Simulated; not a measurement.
CsI (CsCl type, space group No. 221) at seven volumes, PBEsol in a plane-wave PAW code, scaled uniformly. One row is withheld.

```
V (Å³/atom)  P (GPa)  gap on the k-mesh (eV)
-----------  -------  ----------------------
41.658             ?                       ?
43.032          0.93                    3.91
44.405          0.42                    3.95
45.779          0.00                    3.85
47.152         -0.35                    3.75
48.525         -0.64                    3.66
49.899         -0.88                    3.58
```

### Question
Fit the shown pressures and predict the withheld one.

### Answer
P = (3/2)B₀(x^(7/2) − x^(5/2))[1 + (3/4)(B′ − 4)(x − 1)] with x = (V₀/V)^(2/3). Least squares on the six rows gives V₀ = 45.777 Å³/atom, B₀ = 12.8 GPa, B′ = 5.24. At V = 41.658, x = 1.0649 and P = 1.55 GPa. The run itself gave 1.55 GPa.

### Question
Do the same for the gap.

### Answer
A parabola in y = ln(V/V₀) gives E_g = 3.85 + (-2.2)y + (-13)y² eV; at y = -0.0943 that is 3.94 eV. The run gave 3.85 eV, so one smooth curve does not hold; the edges may move to other bands or points.

Space group Pm-3m (CsCl type). The PBEsol relaxation kept the symmetry of its start. Scalar-relativistic: spin–orbit coupling is off unless named, which matters more the heavier the elements.

Potentials: the later of the program's two PAW sets.
